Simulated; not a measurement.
GeSe:
```
GeSe
1.0
    7.75790     0.00000     0.00000
    0.00000     3.83996     0.00000
    0.00000     0.00000     5.82884
Ge Se
4 4
Cartesian
  3.79046   0.95999   4.51854
  7.66941   0.95999   4.22472
  3.96744   2.87997   1.31030
  0.08849   2.87997   1.60412
  6.36512   0.95999   0.64630
  2.48617   0.95999   2.26812
  1.39278   2.87997   5.18254
  5.27173   2.87997   3.56072
```

Relaxed with PBEsol. Special points in fractions of this cell's reciprocal vectors: Γ (0.000, 0.000, 0.000); X (0.500, 0.000, 0.000); S (0.500, 0.500, 0.000); Y (0.000, 0.500, 0.000); Z (0.000, 0.000, 0.500); U (0.500, 0.000, 0.500); R (0.500, 0.500, 0.500); T (0.000, 0.500, 0.500).

List the band energies nearest the valence-band maximum at these points for PBEsol (plane waves, PAW).

In eV from the valence-band maximum; about four levels below and three above (degenerate sets whole), none deeper than 8.9 eV; points with the same levels are listed once.

```csv
k,below,above
Γ,-1.57 -1.36 -0.96 0.00,1.72 1.75 1.88
X,-0.92 -0.92 -0.39 -0.39,1.29 1.29 2.63 2.63
S,-2.08 -2.08 -2.08 -2.08,0.99 0.99 0.99 0.99
Y,-2.94 -2.94 -1.30 -1.30,1.49 1.49 2.47 2.47
Z,-1.56 -1.56 -0.70 -0.70,0.69 0.69 1.59 1.59
U,-1.38 -1.38 -1.19 -1.19,1.17 1.17 2.24 2.24
R,-1.51 -1.51 -1.51 -1.51,2.29 2.29 2.29 2.29
T,-1.82 -1.82 -0.74 -0.74,0.35 0.35 1.59 1.59
```

Space group Pnma. The cell was relaxed from a generated MnP-type start and isn't GeSe's usual layered GeS-type phase, which has the same space group. Symmetry was held in the PBEsol relaxation. The volume moved by 33 % from the start of the relaxation. Scalar-relativistic: spin–orbit coupling is off unless named, which matters more the heavier the elements.

Potentials: the later of the program's two PAW sets.
